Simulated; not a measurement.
An unnamed-code run. Input:

Unnamed-code input:
```yaml
crystal:
  lattice:
    - [3.3195415528, 0.0, 0.0]
    - [-1.6597707764, 2.8748073136, 0.0]
    - [0.0, 0.0, 11.6564232507]
  atoms:
    - { symbol: Zn, position: [0.3333333333, 0.6666666667, 0.0788040379] }
    - { symbol: Zn, position: [0.6666666667, 0.3333333333, 0.9211959621] }
    - { symbol: Zn, position: [0.6666666667, 0.3333333333, 0.5788040379] }
    - { symbol: Zn, position: [0.3333333333, 0.6666666667, 0.4211959621] }
    - { symbol: Zn, position: [0.0, 0.0, 0.25] }
    - { symbol: Zn, position: [0.0, 0.0, 0.75] }
    - { symbol: N, position: [0.3333333333, 0.6666666667, 0.25] }
    - { symbol: N, position: [0.6666666667, 0.3333333333, 0.75] }
    - { symbol: N, position: [0.0, 0.0, 0.0] }
    - { symbol: N, position: [0.0, 0.0, 0.5] }
kpoints:
  mp_grid: { grid: [14, 14, 4] }
  band_path:
    path:
      - [[0.0, 0.0, 0.0], [0.5, 0.0, 0.0], [0.3333333333, 0.3333333333, 0.0], [0.0, 0.0, 0.0], [0.0, 0.0, 0.5], [0.5, 0.0, 0.5], [0.3333333333, 0.3333333333, 0.5], [0.0, 0.0, 0.5]]  # Γ-M-K-Γ-A-L-H-A
      - [[0.5, 0.0, 0.5], [0.5, 0.0, 0.0]]  # L-M
      - [[0.3333333333, 0.3333333333, 0.5], [0.3333333333, 0.3333333333, 0.0]]  # H-K
    npoints: 12
basis: { xc_grid: 2 }
hamiltonian:
  xc: lda
  pseudopotentials: { kind: paw }
scf:
  n_extra_bands: 20
  convergence: { dr2_threshold: 0.0000000001 }
  occupations: { method: gaussian, width: 0.05 }
checkpoint: { write: metal.run }
output:
  forces: true
  stress: true
  eigenvalues: true
  cutoff_correction: 700 eV
  dos:
    e_range: [-15.0, 12.0]
    de: 0.05
    nscf_kmesh: { grid: [22, 22, 6] }
    projected: { site_lists: { cell: [N, Zn] } }
```

Output (shortened):

```
Pseudopotentials: kind: paw
Pseudopotential: Zn, paw, valence charge 12
Pseudopotential: N, paw, valence charge 5
Functional definition: SPW92
Crystal: 10 atoms, lattice volume = 111.238 Å³
Basis set: ecut = 420 eV, 2211 PW (Γ), exchange–correlation on 48×48×160 points (8 copies of the dense FFT grid, shifted against one another)
Bands: 66, of which v1, the nominal top of the filled ones, is band 46 counted from 1 (45 counted from 0)
Symmetry: 24 space group operations
Space group: P63/mmc (ITA 194), of the structure as read, at distance tolerance 4.8e-5 Å
k-points: 72 of 784
PAW frozen core: Zn, regenerated for the run's functional, and the local potential with it
PAW frozen core: N, regenerated for the run's functional, and the local potential with it
Initial wavefunctions: pseudopotential atomic-orbital guess
Eigensolver: davidson
Functional: x = slater, c = lda
SCF iter   1: F=—  HF=-20972.755552 eV  |F-HF|=—  |Δ(HF+E_count)|=         —  Δρ=1.17e-2  dr2=1.53e-1  ethr=1.77e-3  ⟨swp⟩=5.8  Hψ=19922  notcnv=0  defer=424
all-band conjugate gradients solve this SCF's bands
preconditioner: auto → Kerker (q_TF=auto, 2.643 Å⁻¹)
SCF iter   2: F=—  HF=-20972.726533 eV  |F-HF|=—  |Δ(HF+E_count)|=   2.90e-2  Δρ=5.96e-3  dr2=4.82e-2  ethr=1.67e-4  ⟨swp⟩=2.0  Hψ=5854  notcnv=0  defer=1022
preconditioner: auto → Resta (q_TF=auto, 2.643 Å⁻¹)
SCF iter   3: F=—  HF=-20972.715877 eV  |F-HF|=—  |Δ(HF+E_count)|=   1.07e-2  Δρ=2.15e-3  dr2=2.55e-3  ethr=5.24e-5  ⟨swp⟩=2.1  Hψ=7065  notcnv=0  defer=1022
SCF iter   4: F=—  HF=-20972.713898 eV  |F-HF|=—  |Δ(HF+E_count)|=   1.98e-3  Δρ=6.08e-4  dr2=3.39e-4  ethr=2.77e-6  ⟨swp⟩=2.0  Hψ=6732  notcnv=0  defer=1022
SCF iter   5: F=—  HF=-20972.713795 eV  |F-HF|=—  |Δ(HF+E_count)|=   1.03e-4  Δρ=9.05e-5  dr2=2.30e-5  ethr=3.68e-7  ⟨swp⟩=2.5  Hψ=6574  notcnv=0  defer=1022
SCF iter   6: F=—  HF=-20972.713790 eV  |F-HF|=—  |Δ(HF+E_count)|=   5.31e-6  Δρ=3.60e-5  dr2=3.46e-6  ethr=2.50e-8  ⟨swp⟩=2.5  Hψ=6925  notcnv=0  defer=1022
SCF iter   7: F=—  HF=-20972.713789 eV  |F-HF|=—  |Δ(HF+E_count)|=   1.08e-6  Δρ=2.51e-5  dr2=5.52e-7  ethr=3.76e-9  ⟨swp⟩=2.0  Hψ=6734  notcnv=0  defer=1022
SCF iter   8: F=—  HF=-20972.713788 eV  |F-HF|=—  |Δ(HF+E_count)|=   2.63e-7  Δρ=9.55e-6  dr2=8.47e-8  ethr=6.00e-10  ⟨swp⟩=2.0  Hψ=6732  notcnv=0  defer=1022
SCF iter  11: F=-20972.713788 eV  HF=-20972.713788 eV  |F-HF|=1.46e-11  |Δ(HF+E_count)|=  3.27e-11  Δρ=1.36e-7  dr2=3.08e-11  ethr=1.00e-12  ⟨swp⟩=11.1  Hψ=26035  notcnv=0
SCF 1 converged in 11 iterations: F = -20972.713788 eV  dr2 = 3.08e-11
NSCF: frozen V_eff on 111 k-points
NSCF: frozen V_eff on 208 k-points
SCF converged after 11 iterations
Free energy (F): -20972.713788 eV
Harris-Foulkes:  -20972.713788 eV  (|F-HF|=1.46e-11)
Internal energy: -20972.713636 eV  (E = F + TS)
E sigma→0 (E₀):  -20972.713712 eV
Entropy (-TS):   -0.000152 eV (-0.015 meV/atom)
Estimated correction to a cutoff of 700 eV: -0.044597 eV
Fermi energy:    10.630786 eV
--- Per-component energies (eV) ---
  E_band       = 370.159389
  E_kinetic    = 1310.336007
  E_local      = -10051.522186  (includes V_loc(G=0)·N_el)
  E_nonlocal   = 3897.854942
  E_hartree    = 4156.650971
  E_xc         = -1052.157285
  E_vxc        = -626.570413  (∫ρ·V_xc dr)
  E_paw        = -11012.700141  (= ΣΔE_a)
  E_vpaw       = -2473.238884  (= ΣTr[D̂ρ^β])
  E_aug_tail   = -0.001843  (compensation charges beyond the density's cutoff)
  E_ewald      = -8230.837126
  E_core_change = 9.663024  (= ΣΔE_core)
  E_smearing   = -0.000152  (= −TS)
  E_closure    =  0.000000  (closes the sum)
  Σ components = -20972.713788   (vs F -20972.713788, Δ=0.00e0)
  [band-id]    e_kinetic+e_local+e_nonlocal+2·e_hartree+e_vxc+e_vpaw+e_augmentation_tail = 370.159566   (vs E_band 370.159389, Δ=1.76e-4)
--- Forces (eV/Å), atoms counted from 1 ---
  atom   1  Zn     0.00000000     0.00000000    -0.00010015
  atom   2  Zn     0.00000000     0.00000000     0.00010015
  atom   3  Zn     0.00000000     0.00000000    -0.00010015
  atom   4  Zn     0.00000000     0.00000000     0.00010015
  atom   5  Zn     0.00000000     0.00000000     0.00000000
  atom   6  Zn     0.00000000     0.00000000     0.00000000
  atom   7  N      0.00000000     0.00000000     0.00000000
  atom   8  N      0.00000000     0.00000000     0.00000000
  atom   9  N      0.00000000     0.00000000     0.00000000
  atom  10  N      0.00000000     0.00000000     0.00000000
  max |Σ_I F_I| component: 3.70e-17 eV/Å
--- Stress (GPa, compression-positive) ---
       -0.002236       0.000000       0.000000
        0.000000      -0.002236       0.000000
        0.000000       0.000000      -0.003313
  P = ⅓ Tr σ = -0.0026 GPa (-0.026 kbar)
  The stress holds the Pulay correction. Without it, at fixed plane waves, as pw.x and ABINIT print it: P = -0.5677 GPa
  The stress includes an estimate of the error left by incomplete SCF convergence (largest component  0.0000 GPa; it does not cover the PAW one-centre terms).
--- Band table (eV; the first three rows and the last of 72) ---
  k-point 0: bands = ["-5.3681", "-4.9931", "-4.6454", "-4.1651", "2.5543", "2.7520", "2.8308", "2.8308", "2.9127", "2.9127", "2.9876", "2.9876", "3.0997", "3.2012", "3.2012", "3.2282", "3.4040", "3.4040", "3.6474", "3.6474", "3.9246", "3.9246", "4.0061", "4.0061", "4.0815", "4.1179", "4.1179", "4.1258", "4.2438", "4.3310", "4.3310", "4.3488", "4.3488", "4.5414", "4.5414", "5.7400", "7.6483", "9.6779", "9.6779", "9.8115", "9.8455", "9.8455", "10.2118", "10.3658", "10.3658", "10.6163", "10.6163", "11.8969", "13.1645", "13.4769", "16.5565", "16.5587", "17.2665", "18.6789", "18.6789", "19.2596", "19.2596", "19.3522", "20.6915", "20.6915", "20.8504", "20.8504", "22.3070", "23.2321", "23.2417", "23.2417"]
  k-point 1: bands = ["-5.3331", "-5.0903", "-4.5331", "-4.2158", "2.5790", "2.7200", "2.8364", "2.8364", "2.8857", "2.8857", "3.0298", "3.0298", "3.1045", "3.1693", "3.1693", "3.1818", "3.4369", "3.4369", "3.5986", "3.5986", "3.9763", "3.9763", "4.0181", "4.0181", "4.0881", "4.1110", "4.1110", "4.1195", "4.2353", "4.2353", "4.4272", "4.4272", "4.4470", "4.5287", "4.5287", "5.4558", "7.9622", "9.2920", "9.6967", "9.6967", "9.8122", "9.8122", "10.4110", "10.4110", "10.5851", "10.5851", "10.6898", "11.7070", "13.2402", "13.4498", "16.5143", "16.5373", "17.5313", "18.7539", "18.7539", "18.9154", "19.1624", "19.1624", "20.7064", "20.7064", "20.8207", "20.8207", "22.8032", "23.2430", "23.4652", "23.4652"]
  k-point 2: bands = ["-5.2334", "-5.2334", "-4.3531", "-4.3531", "2.6454", "2.6454", "2.8544", "2.8544", "2.8544", "2.8544", "3.1017", "3.1017", "3.1017", "3.1017", "3.1266", "3.1266", "3.5116", "3.5116", "3.5116", "3.5116", "4.0340", "4.0340", "4.0340", "4.0340", "4.1040", "4.1040", "4.1344", "4.1344", "4.1344", "4.1344", "4.4906", "4.4906", "4.4906", "4.4906", "4.9195", "4.9195", "8.6004", "8.6004", "9.7481", "9.7481", "9.7481", "9.7481", "10.5043", "10.5043", "10.5043", "10.5043", "11.2568", "11.2568", "13.3662", "13.3662", "16.5012", "16.5012", "18.1539", "18.1539", "18.9472", "18.9472", "18.9472", "18.9472", "20.7566", "20.7566", "20.7566", "20.7566", "23.2235", "23.2235", "24.0142", "24.0142"]
  k-point 71: bands = ["-3.9450", "-3.9450", "-3.3873", "-3.3873", "2.4743", "2.4743", "2.9646", "2.9646", "3.0762", "3.0762", "3.1523", "3.1523", "3.5131", "3.5131", "3.6394", "3.6394", "3.6894", "3.6894", "3.7372", "3.7372", "4.0278", "4.0278", "4.0549", "4.0549", "4.1485", "4.1485", "4.1873", "4.1873", "4.2188", "4.2188", "4.4970", "4.4970", "4.8684", "4.8684", "5.2050", "5.2050", "5.9378", "5.9378", "6.0571", "6.0571", "6.9765", "6.9765", "8.0855", "8.0855", "8.5783", "8.5783", "14.2660", "14.2660", "14.8538", "14.8538", "16.0216", "16.0216", "16.3613", "16.3613", "17.3668", "17.3668", "17.6105", "17.6105", "20.6462", "20.6462", "20.9848", "20.9848", "22.1621", "22.1621", "24.2431", "24.2431"]
  band table: 66 of 66 bands, residual norms ≤ 1.0e-3 eV
```

Cost: around 100 core-seconds (rough) on shared cores.

Space group P6_3/mmc. The first step of the workflow began from a Materials Project structure, measured or hypothetical; the Crystallography Open Database copy checked does not list it. Whether it is the stable phase at ambient conditions was not checked. Symmetry was held in the LDA relaxation; of distortions, only those at the zone centre were tested.

Potentials: the later of the program's two PAW sets.

The unnamed code is a plane-wave DFT program.
